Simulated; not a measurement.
Input file for the program:

Input:
```yaml
crystal:
  lattice:
    - [3.0966953821, 0.0, 0.0]
    - [0.0, 3.0966953821, 0.0]
    - [0.0, 0.0, 3.0966953821]
  atoms:
    - { symbol: Ir, position: [0.0, 0.0, 0.0] }
    - { symbol: Pt, position: [0.5, 0.5, 0.5] }
kpoints:
  mp_grid: { grid: [10, 10, 10] }
  band_path:
    path:
      - [[0.0, 0.0, 0.0], [0.0, 0.5, 0.0], [0.5, 0.5, 0.0], [0.0, 0.0, 0.0], [0.5, 0.5, 0.5], [0.0, 0.5, 0.0]]  # Γ-X-M-Γ-R-X
      - [[0.5, 0.5, 0.5], [0.5, 0.5, 0.0]]  # R-M
    npoints: 12
basis: { ecutwfc: 600, xc_grid: 2 }
hamiltonian:
  xc: pbesol
  pseudopotentials: { paw: { folder: ./paw }, kind: paw_fr }
magnetization: { noncollinear: true, spin_orbit: true }
scf:
  n_extra_bands: 13
  convergence: { dr2_threshold: 0.0000000001 }
  occupations: { method: gaussian, width: 0.05 }
output: { eigenvalues: true }
```

Output (shortened):

```
Pseudopotentials: kind: paw_fr
Pseudopotential: Ir, paw, valence charge 17
Pseudopotential: Pt, paw, valence charge 18
Functional definition: PBEsol
non-collinear run that drives no moment, with spin-orbit …
Crystal: 2 atoms, lattice volume = 29.696 Å³
Basis set: ecut = 600 eV, 1021 PW (Γ), exchange–correlation on 50×50×50 points (8 copies of the dense FFT grid, shifted against one another)
Bands: 48, of which v1, the nominal top of the filled ones, is band 35 counted from 1 (34 counted from 0)
Symmetry: 48 space group operations + 48 with time reversal
k-points: 56 of 1000
Projection manifold: j_resolved (fully-relativistic pseudo-atomic orbitals)
PAW frozen core: Ir, regenerated for the run's functional, and the local potential with it
PAW frozen core: Pt, regenerated for the run's functional, and the local potential with it
Initial density: superposition of atomic densities (chi_scale 0.1, normalization cell, long waves kept (reshape's long-wave potential 0.00 eV rms))
Initial wavefunctions: pseudopotential atomic-orbital guess
Eigensolver: davidson
Functional: x = pbesol(κ = 0.804, μ = 0.12345679012345678), c = pbesol(β = 0.046)
SCF iter   1: F=—  HF=-24252.245874 eV  |F-HF|=—  |Δ(HF+E_count)|=         —  Δρ=1.78e-1  dr2=1.62e1  dr2_m=0.00e0 (ungated)  ethr=3.10e-3  |M|=0.00e0 ∫|m|=0.00e0 μB  |m|>n=0.0e0 m-floor=0.0e0 τ_xc=0.0e0  β_m=0.30  ⟨swp⟩=6.3  Hψ=5796  notcnv=0  defer=54
all-band conjugate gradients solve this SCF's bands
preconditioner: auto → none
SCF iter   2: F=—  HF=-24250.468947 eV  |F-HF|=—  |Δ(HF+E_count)|=    1.78e0  Δρ=5.15e-2  dr2=6.02e-1  dr2_m=0.00e0 (ungated)  ethr=3.10e-3  |M|=0.00e0 ∫|m|=0.00e0 μB  |m|>n=0.0e0 m-floor=0.0e0 τ_xc=0.0e0  β_m=0.31  ⟨swp⟩=2.5  Hψ=2230  notcnv=0  defer=350
SCF iter   3: F=—  HF=-24250.309032 eV  |F-HF|=—  |Δ(HF+E_count)|=   1.60e-1  Δρ=2.53e-2  dr2=1.07e-1  dr2_m=0.00e0 (ungated)  ethr=1.72e-3  |M|=0.00e0 ∫|m|=0.00e0 μB  |m|>n=0.0e0 m-floor=0.0e0 τ_xc=0.0e0  β_m=0.40  ⟨swp⟩=2.0  Hψ=1813  notcnv=0  defer=350
SCF iter   4: F=—  HF=-24250.293128 eV  |F-HF|=—  |Δ(HF+E_count)|=   1.59e-2  Δρ=1.08e-2  dr2=1.91e-2  dr2_m=0.00e0 (ungated)  ethr=3.07e-4  |M|=0.00e0 ∫|m|=0.00e0 μB  |m|>n=0.0e0 m-floor=0.0e0 τ_xc=0.0e0  β_m=0.54  ⟨swp⟩=2.2  Hψ=1964  notcnv=0  defer=350
SCF iter   5: F=—  HF=-24250.294771 eV  |F-HF|=—  |Δ(HF+E_count)|=   1.64e-3  Δρ=1.72e-3  dr2=9.52e-4  dr2_m=0.00e0 (ungated)  ethr=5.44e-5  |M|=0.00e0 ∫|m|=0.00e0 μB  |m|>n=0.0e0 m-floor=0.0e0 τ_xc=0.0e0  β_m=0.56  ⟨swp⟩=1.0  Hψ=1416  notcnv=0  defer=350
SCF iter   6: F=—  HF=-24250.294701 eV  |F-HF|=—  |Δ(HF+E_count)|=   6.94e-5  Δρ=5.44e-4  dr2=2.68e-5  dr2_m=0.00e0 (ungated)  ethr=2.72e-6  |M|=0.00e0 ∫|m|=0.00e0 μB  |m|>n=0.0e0 m-floor=0.0e0 τ_xc=0.0e0  β_m=0.78  ⟨swp⟩=1.2  Hψ=1187  notcnv=0  defer=350
SCF iter   7: F=—  HF=-24250.294701 eV  |F-HF|=—  |Δ(HF+E_count)|=   6.24e-7  Δρ=3.09e-5  dr2=9.45e-8  dr2_m=0.00e0 (ungated)  ethr=7.67e-8  |M|=0.00e0 ∫|m|=0.00e0 μB  |m|>n=0.0e0 m-floor=0.0e0 τ_xc=0.0e0  β_m=0.80  ⟨swp⟩=2.4  Hψ=2106  notcnv=0  defer=350
SCF iter   8: F=—  HF=-24250.294705 eV  |F-HF|=—  |Δ(HF+E_count)|=   4.44e-6  Δρ=3.66e-6  dr2=1.32e-9  dr2_m=0.00e0 (ungated)  ethr=2.70e-10  |M|=0.00e0 ∫|m|=0.00e0 μB  |m|>n=0.0e0 m-floor=0.0e0 τ_xc=0.0e0  β_m=0.86  ⟨swp⟩=1.2  Hψ=1297  notcnv=0  defer=350
SCF iter  10: F=-24250.294705 eV  HF=-24250.294705 eV  |F-HF|=2.91e-11  |Δ(HF+E_count)|=  4.37e-11  Δρ=2.77e-7  dr2=3.90e-11  dr2_m=0.00e0 (ungated)  ethr=1.00e-12  |M|=0.00e0 ∫|m|=0.00e0 μB  |m|>n=0.0e0 m-floor=0.0e0 τ_xc=0.0e0  ⟨swp⟩=2.0  Hψ=2548  notcnv=0
SCF 1 converged in 10 iterations: F = -24250.294705 eV  dr2 = 3.90e-11
NSCF: frozen V_eff on 74 k-points
SCF converged after 10 iterations
Magnetization: |M| = 0.0000 μB,  M = (+0.0000, +0.0000, +0.0000) μB
Absolute magnetization: 0.0000 μB (∫|m|)
  site 0: m = (+0.0000, +0.0000, +0.0000) μB, |m| = 0.0000 μB  (R = 1.11 Å)
  site 1: m = (+0.0000, +0.0000, +0.0000) μB, |m| = 0.0000 μB  (R = 1.11 Å)
Free energy (F): -24250.294705 eV
Harris-Foulkes:  -24250.294705 eV  (|F-HF|=2.91e-11)
Internal energy: -24250.289288 eV  (E = F + TS)
E sigma→0 (E₀):  -24250.291996 eV
Entropy (-TS):   -0.005418 eV (-2.709 meV/atom)
Fermi energy:    23.846652 eV
--- Per-component energies (eV) ---
  E_band       = -239.467709
  E_kinetic    = 1109.407705
  E_local      = -2568.228917  (includes V_loc(G=0)·N_el)
  E_nonlocal   = 416.708662
  E_hartree    = 962.597723
  E_xc         = -449.918800
  E_vxc        = -514.599783  (∫ρ·V_xc dr)
  E_paw        = -18536.552051  (= ΣΔE_a)
  E_vpaw       = -607.950951  (= ΣTr[D̂ρ^β])
  E_aug_tail   = 0.000170  (compensation charges beyond the density's cutoff)
  E_ewald      = -5184.866295
  E_core_change = 0.562515  (= ΣΔE_core)
  E_smearing   = -0.005418  (= −TS)
  E_closure    =  0.000000  (closes the sum)
  Σ components = -24250.294705   (vs F -24250.294705, Δ=0.00e0)
  [band-id]    e_kinetic+e_local+e_nonlocal+2·e_hartree+e_vxc+e_vpaw+e_augmentation_tail = -239.467668   (vs E_band -239.467709, Δ=4.13e-5)
--- Band table (eV; the first three rows and the last of 56) ---
  k-point 0: bands = ["-74.6267", "-74.6267", "-68.3181", "-68.3181", "-39.9090", "-39.9090", "-35.1592", "-35.1592", "-24.8819", "-24.8819", "-24.8819", "-24.8819", "-21.5299", "-21.5299", "-21.5299", "-21.5299", "13.3712", "13.3712", "16.8631", "16.8631", "16.8631", "16.8631", "19.6011", "19.6011", "19.6011", "19.6011", "20.4922", "20.4922", "23.0383", "23.0383", "23.0383", "23.0383", "24.4913", "24.4913", "24.4913", "24.4913", "25.4995", "25.4995", "29.4739", "29.4739", "32.2441", "32.2441", "32.2441", "32.2441", "37.6945", "37.6945", "40.2779", "40.2779"]
  k-point 1: bands = ["-74.6265", "-74.6265", "-68.3178", "-68.3178", "-39.9096", "-39.9096", "-35.1608", "-35.1608", "-24.8863", "-24.8863", "-24.8793", "-24.8793", "-21.5411", "-21.5411", "-21.5314", "-21.5314", "13.5917", "13.5917", "16.9698", "16.9698", "17.0156", "17.0156", "19.6008", "19.6008", "19.6509", "19.6509", "20.5242", "20.5242", "22.8380", "22.8380", "23.1117", "23.1117", "23.9965", "23.9965", "24.2474", "24.2474", "25.1543", "25.1543", "29.5341", "29.5341", "31.8545", "31.8545", "32.9452", "32.9452", "38.6424", "38.6424", "40.3708", "40.3708"]
  k-point 2: bands = ["-74.6259", "-74.6259", "-68.3171", "-68.3171", "-39.9113", "-39.9113", "-35.1651", "-35.1651", "-24.8978", "-24.8978", "-24.8725", "-24.8725", "-21.5706", "-21.5706", "-21.5356", "-21.5356", "14.2302", "14.2302", "17.2845", "17.2845", "17.4150", "17.4150", "19.6177", "19.6177", "19.7772", "19.7772", "20.6505", "20.6505", "22.2970", "22.2970", "22.9830", "22.9830", "23.3150", "23.3150", "23.5360", "23.5360", "24.4975", "24.4975", "28.1883", "28.1883", "32.9321", "32.9321", "34.6713", "34.6713", "39.5892", "39.5892", "40.6143", "40.6143"]
  k-point 55: bands = ["-74.6202", "-74.6202", "-68.3088", "-68.3088", "-39.9335", "-39.9335", "-35.2025", "-35.2025", "-24.9458", "-24.9458", "-24.9458", "-24.9458", "-21.6704", "-21.6704", "-21.6704", "-21.6704", "18.7098", "18.7098", "18.7098", "18.7098", "18.8010", "18.8010", "19.0849", "19.0849", "19.1881", "19.1881", "19.1881", "19.1881", "22.9817", "22.9817", "22.9817", "22.9817", "23.9750", "23.9750", "23.9750", "23.9750", "28.4282", "28.4282", "29.2461", "29.2461", "32.8026", "32.8026", "33.3671", "33.3671", "33.7741", "33.7741", "33.7741", "33.7741"]
  band table: 48 of 48 bands, residual norms ≤ 1.0e-3 eV
```

Cost: around 40 core-seconds (rough) on shared cores.

Space group Pm-3m (CsCl type). The start of the workflow was typed in or built on a structure type; neither database checked (COD, Materials Project) lists it. Whether it is the stable phase at ambient conditions was not checked. Symmetry was held in the PBEsol relaxation. At this level the phase is mechanically unstable. No spin polarisation was allowed. Its formation energy is positive at this level.

Potentials: the earlier of the program's two PAW sets. The files were generated under PBE; for other functionals the program regenerates the frozen cores, and for LDA and PBEsol the local potential too.

The program is a plane-wave DFT code.
